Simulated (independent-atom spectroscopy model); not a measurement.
Simulated ion backscattering from a thin film (Rutherford cross sections with L'Ecuyer screening, mean atomic weights, no energy loss or resonances); ideal resolution, and atoms about as light as the ion give no peak. Conditions: 1.5 MeV ⁴He ions, scattering angle 120°.

Question: Which composition gives this spectrum?

```tsv
energy (keV)	relative intensity
464	2.7
528	2.0
1222	100.0
1310	97.0
```

In this model the signal per atom, relative to the largest, is 0.0140 for the peak at 464, 0.0209 for the peak at 528, 0.516 for the peak at 1222, 1.00 for the peak at 1310.

A. YNi₂B₂C
B. YNiBC
C. Y₂Ni₂B₄C
D. Y₃Ni₄B₄C₃

Answer: A. Assignments: 464 B, 528 C, 1222 Ni, 1310 Y. Intensity over signal per atom gives B 2.7/0.0140 ≈ 190, C 2.0/0.0209 ≈ 97, Ni 100.0/0.516 ≈ 190, Y 97.0/1.00 ≈ 97, in the ratio 2 : 1 : 2 : 1.
